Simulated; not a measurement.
EuZn₂Ga₂:
```yaml
crystal:
  lattice:
    - [-2.11807, 2.11807, 5.36452]
    - [2.11807, -2.11807, 5.36452]
    - [2.11807, 2.11807, -5.36452]
  atoms:
    - { symbol: Eu, position: [0.00000, 0.00000, 0.00000] }
    - { symbol: Zn, position: [0.61405, 0.61405, 0.00000] }
    - { symbol: Zn, position: [0.38595, 0.38595, 0.00000] }
    - { symbol: Ga, position: [0.75000, 0.25000, 0.50000] }
    - { symbol: Ga, position: [0.25000, 0.75000, 0.50000] }
```

Relaxed with r²SCAN.

**Question.** Which orbitals make up the states near the Fermi level in plane-wave PAW r²SCAN?

**Answer.** Within 0.5 eV of the Fermi level: Eu 4f 79 %, Ga 4p 9 %, Eu 5d 7 %. Projections are on Löwdin-orthogonalised atomic valence shells; empty p or d shells of many metals are not among them.

**Question.** Tabulate the density of states.

**Answer.** States/eV per cell of 5 atoms, in 0.25 eV bins, energy from the Fermi level.

```tsv
E (eV)	total	Zn 3d	Eu 4f	Ga 4p
-7.85	14.38	13.47	0.01	0.21
-7.60	26.24	25.45	0.01	0.33
-7.35	25.89	25.22	0.00	0.36
-7.10	7.96	7.34	0.00	0.23
-6.85	1.25	0.73	0.00	0.19
-6.60	1.37	0.57	0.00	0.29
-6.35	1.34	0.38	0.00	0.34
-6.10	1.51	0.30	0.00	0.43
-5.85	1.41	0.22	0.00	0.40
-5.60	1.11	0.17	0.00	0.28
-5.35	0.88	0.11	0.00	0.22
-5.10	1.02	0.09	0.00	0.27
-4.85	1.35	0.09	0.01	0.38
-4.60	1.41	0.09	0.01	0.43
-4.35	1.35	0.07	0.01	0.41
-4.10	1.29	0.07	0.01	0.39
-3.85	1.20	0.06	0.01	0.36
-3.60	1.06	0.04	0.01	0.30
-3.35	0.90	0.03	0.01	0.27
-3.10	1.03	0.03	0.01	0.42
-2.85	1.44	0.04	0.02	0.66
-2.60	1.56	0.04	0.02	0.76
-2.35	1.56	0.04	0.02	0.80
-2.10	1.63	0.03	0.02	0.87
-1.85	1.59	0.03	0.03	0.89
-1.60	2.60	0.05	0.07	1.58
-1.35	2.81	0.05	0.10	1.62
-1.10	2.56	0.04	0.16	1.30
-0.85	2.59	0.04	0.38	1.11
-0.60	3.59	0.03	1.58	0.97
-0.35	23.74	0.04	21.99	0.81
-0.10	4.66	0.03	2.81	0.76
0.15	1.88	0.03	0.36	0.60
0.40	1.58	0.02	0.15	0.55
0.65	1.53	0.02	0.09	0.56
0.90	1.31	0.02	0.06	0.49
1.15	1.10	0.01	0.04	0.43
1.40	0.72	0.01	0.02	0.26
1.65	1.10	0.01	0.02	0.37
1.90	1.44	0.02	0.03	0.38
2.15	1.88	0.02	0.03	0.33
2.40	2.68	0.03	0.04	0.43
2.65	2.84	0.03	0.05	0.45
2.90	3.14	0.03	0.05	0.48
3.15	3.04	0.02	0.05	0.50
3.40	3.28	0.02	0.08	0.51
3.65	2.94	0.02	0.09	0.48
3.90	2.66	0.02	0.08	0.46
4.15	2.62	0.01	0.12	0.52
4.40	3.32	0.02	0.17	0.64
4.65	3.14	0.01	0.22	0.64
```

Space group I4/mmm. The workflow started from a Materials Project entry (that database holds measured and hypothetical structures alike); the Crystallography Open Database copy checked does not list it. Its standing as an ambient phase is unchecked. The cell was relaxed with r²SCAN under the symmetry of its start; its stability against distortions is not shown here. The run started spin-polarised, and the final state is ferromagnetic, the only order run, not a proven ground state. The cell computed holds one magnetic atom, so no antiferromagnetic order was within reach. Caveat: open 4f shells can settle in a state that is not the lowest. Other orbital occupations within this spin state were not tried. No Hubbard U is applied. Spin–orbit coupling is left out wherever it is not named.

Potentials: the later of the program's two PAW sets.
